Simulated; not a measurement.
YH2Si2:
```xyz
5
Lattice="3.2115 0.0000 0.0000 -1.6057 2.7812 0.0000 0.0000 0.0000 41.0000" Properties=species:S:1:pos:R:3 pbc="T T F"
H      0.0000     1.8541    16.7132
Si     0.0000     1.8541    18.2148
Y      0.0000     0.0000    20.5000
Si     1.6057     0.9271    22.7852
H      1.6057     0.9271    24.2868
```
Free-standing layer in the xy plane with vacuum along z and no interaction between images.

Relaxed with PBE.

Question: All from plane-wave PAW PBE, unless another level is named. Give the highest zone-centre frequency.

Answer: 262.7 meV.

Question: What about the dynamical stability at Γ?

Answer: no clearly imaginary mode.

Space group P-3m1 (H-capped MSi2 (111) trilayer-type). The layer was typed in or built on a layer type; whether it exists free-standing was not checked. Symmetry was held in the PBE relaxation. The run is not spin-polarised.

Potentials: the later of the program's two PAW sets.
